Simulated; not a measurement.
Al$_{3}$BC$_{3}$:
```cif
data_C18Al18B6
_chemical_formula_sum 'Al18 B6 C18'
_space_group_name_H-M_alt 'P63cm'
_space_group_IT_number 185
_space_group_name_Hall 'P 6c -2'
_cell_length_a 5.90097
_cell_length_b 5.90097
_cell_length_c 15.86180
_cell_angle_alpha 90.000
_cell_angle_beta 90.000
_cell_angle_gamma 120.000
loop_
_atom_site_label
_atom_site_type_symbol
_atom_site_symmetry_multiplicity
_atom_site_Wyckoff_symbol
_atom_site_fract_x
_atom_site_fract_y
_atom_site_fract_z
_atom_site_occupancy
Al1 Al 6 c 0.32055 0.32055 0.12271 1
Al2 Al 6 c 0.34680 0.34680 0.37770 1
Al3 Al 4 b 0.33333 0.66667 0.23902 1
Al4 Al 2 a 0.00000 0.00000 0.26622 1
B1 B 2 a 0.00000 0.00000 0.49046 1
B2 B 4 b 0.33333 0.66667 0.00615 1
C1 C 2 a 0.00000 0.00000 0.40028 1
C2 C 4 b 0.33333 0.66667 0.09702 1
C3 C 6 c 0.33307 0.33307 0.25014 1
C4 C 2 a 0.00000 0.00000 0.08143 1
C5 C 4 b 0.33333 0.66667 0.41538 1
```

Relaxed with PBEsol.

Which orbitals make up the states near the band edges in DFT-PBEsol with PAW potentials?

Top 1 eV of the valence band: C 2p 84 %, Al 3p 11 %. Bottom 1 eV of the conduction band: B 2p 40 %, Al 3p 20 %, C 2p 20 %, Al 3s 6 %, C 2s 6 %, outside the projected shells 7 %. Projections are on Löwdin-orthogonalised atomic valence shells; empty p or d shells of many metals are not among them.

Tabulate the density of states.

States/eV per cell of 42 atoms, in 0.25 eV bins, energy from the valence-band maximum.

```csv
E (eV),total,C 2p,Al 3p,B 2p
-7.85,0.00,0.00,0.00,0.00
-7.60,0.01,0.00,0.00,0.00
-7.35,1.25,0.64,0.33,0.02
-7.10,2.35,1.23,0.58,0.05
-6.85,4.63,2.48,0.95,0.23
-6.60,12.74,6.83,2.14,1.13
-6.35,17.20,9.24,2.68,1.58
-6.10,16.13,8.65,2.57,1.39
-5.85,15.44,8.33,2.20,1.57
-5.60,10.80,5.77,1.46,1.22
-5.35,16.11,8.47,2.39,1.71
-5.10,15.17,7.88,2.72,1.81
-4.85,11.97,6.34,1.96,1.38
-4.60,13.13,7.19,2.28,1.47
-4.35,19.00,10.70,3.06,2.08
-4.10,13.28,7.63,2.36,1.46
-3.85,13.94,8.16,2.44,1.42
-3.60,13.94,8.27,2.57,1.55
-3.35,11.46,6.92,2.21,1.32
-3.10,16.85,10.33,3.08,1.94
-2.85,24.05,15.12,3.83,2.72
-2.60,18.28,11.82,2.81,1.85
-2.35,23.33,15.46,3.35,2.22
-2.10,21.33,14.43,3.32,1.67
-1.85,27.56,19.24,4.86,1.35
-1.60,23.86,17.28,3.82,0.89
-1.35,18.03,13.47,2.74,0.58
-1.10,18.48,14.30,2.72,0.50
-0.85,12.14,9.82,1.55,0.22
-0.60,10.21,8.60,1.11,0.14
-0.35,6.35,5.61,0.46,0.05
-0.10,2.97,2.76,0.10,0.01
0.15,0.00,0.00,0.00,0.00
0.40,0.00,0.00,0.00,0.00
0.65,0.00,0.00,0.00,0.00
0.90,0.00,0.00,0.00,0.00
1.15,0.00,0.00,0.00,0.00
1.40,0.00,0.00,0.00,0.00
1.65,0.38,0.06,0.08,0.16
1.90,3.85,0.65,0.76,1.57
2.15,12.88,2.52,2.58,5.19
2.40,8.59,1.81,1.67,3.52
2.65,6.08,1.28,1.26,2.30
2.90,3.52,0.54,0.99,1.05
3.15,8.73,1.26,2.60,2.33
3.40,11.37,1.35,3.76,2.63
3.65,10.05,1.39,3.36,2.12
3.90,11.18,1.35,3.84,2.14
4.15,7.95,0.78,2.62,1.89
4.40,12.63,1.23,4.32,2.42
4.65,18.33,1.94,5.99,3.78
4.90,17.85,2.11,5.63,3.76
5.15,20.51,2.70,6.59,3.88
5.40,22.28,3.22,7.09,4.04
5.65,23.11,3.39,7.68,3.49
5.90,15.21,2.24,5.46,1.89
6.15,15.25,2.10,6.22,0.84
6.40,17.63,2.42,7.22,0.71
```

Space group P6_3cm. The first step of the workflow began from a Materials Project structure, measured or hypothetical; the Crystallography Open Database copy checked does not list it. Its standing as an ambient phase is unchecked. Symmetry was held in the PBEsol relaxation; its stability against distortions is not shown here.

Potentials: the earlier of the program's two PAW sets. The files were generated under PBE; for other functionals the program regenerates the frozen cores, and for LDA and PBEsol the local potential too.
